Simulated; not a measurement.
## Relaxing CmI (space group P6_3/mmc, from a cell of LaI)

Method: PBE+U (U_eff = 4 eV on Cm 5f), scalar-relativistic; collinear spin; PAW, 420 eV, 8×4×4 k-mesh, Gaussian smearing of 0.05 eV. The datasets are the program's generated set soft_2.

The start was a prototype's sites filled with these elements, not a measured cell.

Starting cell:

```cif
data_structure
_symmetry_space_group_name_H-M 'P 1'
_symmetry_Int_Tables_number 1
_cell_length_a 4.1965
_cell_length_b 4.1965
_cell_length_c 10.3728
_cell_angle_alpha 90.000
_cell_angle_beta 90.000
_cell_angle_gamma 120.000
_cell_volume 158.20
loop_
_atom_site_label
_atom_site_type_symbol
_atom_site_fract_x
_atom_site_fract_y
_atom_site_fract_z
_atom_site_occupancy
Cm1 Cm 0.00000 0.00000 0.00000 1
Cm2 Cm 0.00000 0.00000 0.50000 1
I1 I 0.33333 0.66667 0.25000 1
I2 I 0.66667 0.33333 0.75000 1
```

Moments typed, the run going on from the state of an earlier one (μB, in the order of the atoms): 7.0, 7.0, 0.0, 0.0.

The first steps of the search for zero pressure:

```
run  level  k-mesh                                   kind  V (Å³/atom)  P (GPa)  gap on the mesh (eV)  largest moment (μB)
  1  PBE+U   6×6×2                             fixed cell        39.55     -5.1                 metal                 7.15
  2  PBE+U   6×6×2  shape and atoms relaxed, volume fixed        39.55     -4.9                 metal                 7.07
```

At which volume does PBE+U reach zero pressure?

31.65 Å³/atom, about 20.0 % under the start.

The steps that followed:

```
run  level  k-mesh                                                       kind  V (Å³/atom)  P (GPa)  E − E(final) (meV/atom)  gap on the mesh (eV)  largest moment (μB)
  3  PBE+U   6×6×2                      shape and atoms relaxed, volume fixed        38.27     -4.5                        –                 metal                 7.08
  4  PBE+U   6×6×2                      shape and atoms relaxed, volume fixed        36.35     -3.7                        –                 metal                 7.07
  5  PBE+U   6×6×2                      shape and atoms relaxed, volume fixed        34.54     -2.7                        –                 metal                 7.05
  6  PBE+U   6×6×2                      shape and atoms relaxed, volume fixed        32.81     -1.3                        –                 metal                 7.04
  7  PBE+U   6×6×2                      shape and atoms relaxed, volume fixed        31.47      0.2                        –                 metal                 7.02
  8  PBE+U   8×8×4                      shape and atoms relaxed, volume fixed        31.47      0.2                     35.4                 metal                 7.00
  9  PBE+U   8×8×4                      shape and atoms relaxed, volume fixed        31.59      0.1                     35.3                 metal                 7.01
 10  PBE+U   8×8×4                      shape and atoms relaxed, volume fixed        31.65      0.0                     35.3                 metal                 7.01
 11  PBE+U   8×4×4  shape and atoms relaxed, volume fixed, new magnetic order        31.65      0.0                      0.0                 metal                 7.14
```

The cell is relaxed to zero pressure at this level.

The final structure (symmetry read at 0.01 Å). The structure is orthorhombic, space group Cmcm (No. 63). The conventional cell has a = 3.805 Å, b = 6.616 Å, c = 10.059 Å, α = 90.00°, β = 90.00°, γ = 90.00°. Around Cm (site symmetry 2/m) lie 6 I at 3.34 to 3.35 Å and 6 Cm at 3.80 to 3.82 Å. I (site symmetry m2m) is surrounded by 6 Cm at 3.34 to 3.35 Å and 6 I at 3.80 to 3.82 Å. (Shells end 15 % past the nearest neighbour.)

| atom | site | symmetry | x | y | z |
| --- | --- | --- | --- | --- | --- |
| Cm | 4a | 2/m.. | 0.0000 | 0.0000 | 0.0000 |
| I | 4c | m2m | 0.0000 | 0.3338 | 0.2500 |

- Of 4 converged starts of the open shells, 4 reached the lowest state found.
- Among 6 magnetic starts the lowest energy, to 0.5 meV/atom, came from: antiferromagnetic, doubled cell, propagation vector (0, 1/2, 0). The next state (antiferromagnetic in the cell, signs +-) lies 24.2 meV/atom higher.
- At the final geometry the gap, band path included, is zero (metallic) and the site spin moments are Cm 7.14, -7.14 μB.
- The runs in the table took roughly 10 core-minutes.

No spin–orbit coupling, a notable omission for heavy elements. The run wasn't fully tested for a lower electronic state. Site moments are of spin, integrated over atomic spheres.

Hardware for the timed run behind this: 2 threads of Intel Xeon 6975P-C (Granite Rapids). The host was shared with other jobs. The program was a development build.
